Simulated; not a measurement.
Relaxed-ion elastic tensor of Na2O (anti-fluorite, Fm-3m) in GPa (Voigt order), PBEsol (plane waves, PAW); density 2.44 g/cm³, 14.04 Å³ per atom.

```
 108  18.7  18.7   0.0   0.0   0.0
18.7   108  18.7   0.0   0.0   0.0
18.7  18.7   108   0.0   0.0   0.0
 0.0   0.0   0.0  25.6   0.0   0.0
 0.0   0.0   0.0   0.0  25.6   0.0
 0.0   0.0   0.0   0.0   0.0  25.6
```

Q: Is the crystal mechanically stable?

A: Yes: the smallest eigenvalue of C is 25.6 GPa.

Q: Work out the Voigt, Reuss and Hill averages.

A: K_V = 48.4, K_R = 48.4, K_H = 48.4; G_V = 33.2, G_R = 30.9, G_H = 32.0 GPa.

Q: Give Young's modulus, Poisson's ratio, Pugh's ratio and the universal anisotropy index.

A: E = 9KG/(3K + G) = 78.7 GPa; ν = 0.23; K/G = 1.51 (brittle by the Pugh limit of 1.75); A_U = 5G_V/G_R + K_V/K_R − 6 = 0.38.

Q: Estimate the sound speeds and the Debye temperature.

A: v_l = √((K + 4G/3)/ρ) = 6110 m/s, v_t = √(G/ρ) = 3620 m/s, mean 4010 m/s; Θ = (h/k)(3n/4πV)^(1/3) v_m = 495 K.

Q: Give the Zener ratio and Young's modulus along [100], [110] and [111].

A: A = 2C44/(C11 − C12) = 0.57; 1/E = S11 − 2(S11 − S12 − S44/2)Γ with Γ = 0, 1/4, 1/3 gives 102, 71.8, 65.3 GPa.

Q: Solve the Christoffel equation for the three sound speeds along [100], [110], [111].

A: Eigenvalues of C_ijkl n_j n_l equal ρv². In km/s, slowest first: [100] 3.24, 3.24, 6.64; [110] 3.24, 4.27, 6.03; [111] 3.96, 3.96, 5.81.

The cell was relaxed with PBEsol under the symmetry of its start; of distortions, only those at the zone centre were tested.

Potentials: the later of the program's two PAW sets.
